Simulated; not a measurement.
A relaxation computed with an electronic-structure code, from input to last step.

```yaml
crystal:
  lattice:
    - [-2.4014691753, 2.4014691753, 3.3368658012]
    - [2.4014691753, -2.4014691753, 3.3368658012]
    - [2.4014691753, 2.4014691753, -3.3368658012]
  atoms:
    - { symbol: Ag, position: [0.5, 0.5, 0.0] }
    - { symbol: Cl, position: [0.0, 0.0, 0.0] }
    - { symbol: O, position: [0.2996157634, 0.2996157634, 0.3442582531] }
    - { symbol: O, position: [0.7003842366, 0.0446424896, 0.0] }
    - { symbol: O, position: [0.9553575104, 0.9553575104, 0.6557417469] }
    - { symbol: O, position: [0.0446424896, 0.7003842366, 0.0] }
basis:
  ecutwfc: 420
kpoints:
  mp_grid: { grid: [8, 8, 8] }
hamiltonian:
  xc: pbesol
scf:
  occupations: { method: gaussian, width: 0.02 }
output:
  forces: true
  stress: true
  eigenvalues: true
relax:
  adjacent_minimum: "off"
  f_tol: 0.01
  max_steps: 30
  cell: { stress_tol: 0.1, fix: [volume] }
```

```bash
dft run input.yaml --threads 2 --pin off --max-ram 5120MiB --backend cpu --events-out ev --progress --plain --runs-dir out
```

All numbers below come from an electronic-structure code, DFT PBEsol, scalar-relativistic, plane waves, PAW.

The volume is held at 0.94 times that of the relaxed cell.

Of 5 frames 4 are shown, positions in Å and forces in eV/Å; the SCF threshold varies from step to step. Steps run on the plane waves of an earlier cell, with a Pulay correction in the pressure. The basis is chosen afresh for the last frame, the zero of the energies, and at times for earlier ones too; energy and pressure step there, also at an unchanged geometry.

```xyz
6
Lattice="-2.4015 2.4015 3.3369 2.4015 -2.4015 3.3369 2.4015 2.4015 -3.3369" Properties=species:S:1:pos:R:3:forces:R:3 pbc="T T T" step=1 free_energy_over_end_meV_per_atom=3.29 pressure_GPa=5.35
Ag    0.0000    0.0000    3.3369    0.0000    0.0000    0.0000
Cl    0.0000    0.0000    0.0000    0.0000    0.0000    0.0000
O     0.8267    0.8267    0.8508    0.3893    0.3893    0.4291
O    -1.5747    1.5747    2.4861    0.3893   -0.3893   -0.4291
O     1.5747    1.5747    4.1877   -0.3893   -0.3893    0.4291
O     1.5747   -1.5747    2.4861   -0.3893    0.3893   -0.4291
6
Lattice="-2.4040 2.4040 3.3297 2.4040 -2.4040 3.3297 2.4040 2.4040 -3.3297" Properties=species:S:1:pos:R:3:forces:R:3 pbc="T T T" step=2 free_energy_over_end_meV_per_atom=1.40 pressure_GPa=4.42
Ag    0.0000    0.0000    3.3297    0.0000    0.0000    0.0000
Cl    0.0000    0.0000    0.0000    0.0000    0.0000    0.0000
O     0.8294    0.8294    0.8538    0.2482    0.2482    0.2802
O    -1.5746    1.5746    2.4759    0.2482   -0.2482   -0.2802
O     1.5746    1.5746    4.1836   -0.2482   -0.2482    0.2802
O     1.5746   -1.5746    2.4759   -0.2482    0.2482   -0.2802
6
Lattice="-2.4081 2.4081 3.3185 2.4081 -2.4081 3.3185 2.4081 2.4081 -3.3185" Properties=species:S:1:pos:R:3:forces:R:3 pbc="T T T" step=3 free_energy_over_end_meV_per_atom=0.02 pressure_GPa=2.83
Ag    0.0000    0.0000    3.3185    0.0000    0.0000    0.0000
Cl    0.0000    0.0000    0.0000    0.0000    0.0000    0.0000
O     0.8341    0.8341    0.8594    0.0093    0.0093    0.0249
O    -1.5740    1.5740    2.4591    0.0093   -0.0093   -0.0249
O     1.5740    1.5740    4.1779   -0.0093   -0.0093    0.0249
O     1.5740   -1.5740    2.4591   -0.0093    0.0093   -0.0249
6
Lattice="-2.4081 2.4081 3.3186 2.4081 -2.4081 3.3186 2.4081 2.4081 -3.3186" Properties=species:S:1:pos:R:3:forces:R:3 pbc="T T T" step=5 free_energy_over_end_meV_per_atom=0.00 pressure_GPa=2.75
Ag    0.0000    0.0000    3.3186    0.0000    0.0000    0.0000
Cl    0.0000    0.0000    0.0000    0.0000    0.0000    0.0000
O     0.8343    0.8343    0.8599   -0.0034   -0.0034    0.0085
O    -1.5738    1.5738    2.4587   -0.0034    0.0034   -0.0085
O     1.5738    1.5738    4.1786    0.0034    0.0034    0.0085
O     1.5738   -1.5738    2.4587    0.0034   -0.0034   -0.0085
```

The run took 42 s on 2 threads of Arm Neoverse V2, on a shared host, peak memory 0.41 GiB.